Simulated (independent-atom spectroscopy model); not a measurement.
Simulated: specular X-ray reflectivity by Parratt recursion with Névot-Croce roughness and Henke factors; no beam divergence or background; θ is the grazing angle of incidence, not 2θ. Photon energy 10000 eV (λ = 1.2398 Å).

Task: A film of TiSi₂ lies on Si (density 2.33 g/cm³, roughness 0.89 nm). What thickness, density and surface roughness give this curve?

(θ (°), log₁₀ R): (0.070, -0.01), (0.090, -0.01), (0.110, -0.02), (0.130, -0.02), (0.150, -0.03), (0.170, -0.03), (0.190, -0.04), (0.210, -0.07), (0.230, -0.21), (0.250, -0.57), (0.270, -1.26), (0.290, -1.04), (0.310, -1.72), (0.330, -1.35), (0.350, -1.88), (0.370, -1.81), (0.390, -1.77), (0.410, -2.36), (0.430, -2.04), (0.450, -2.12), (0.470, -2.64), (0.490, -2.30), (0.510, -2.38), (0.530, -2.86), (0.550, -2.56), (0.570, -2.59), (0.590, -3.03), (0.610, -2.82), (0.630, -2.76), (0.650, -3.15), (0.670, -3.07), (0.690, -2.93), (0.710, -3.24), (0.730, -3.32), (0.750, -3.11), (0.770, -3.30), (0.790, -3.52), (0.810, -3.31), (0.830, -3.38), (0.850, -3.66), (0.870, -3.51), (0.890, -3.48), (0.910, -3.73), (0.930, -3.72), (0.950, -3.61), (0.970, -3.78), (0.990, -3.89), (1.010, -3.76), (1.030, -3.84), (1.050, -4.02), (1.070, -3.92), (1.090, -3.92), (1.110, -4.09), (1.130, -4.09), (1.150, -4.02), (1.170, -4.15), (1.190, -4.22), (1.210, -4.15), (1.230, -4.21), (1.250, -4.32)

Result: The curve was made with thickness 52 nm, density 3.96 g/cm³ and roughness 0.25 nm. In a fit the fringe spacing fixes the thickness, the fringe contrast, and the critical angle where the film's is the higher one, the density, and the decay at high angle the roughness. Three successive clear minima on this grid, from 1.05° to 1.19°, give λ/(2Δsin θ) ≈ 51 nm without a refraction correction.
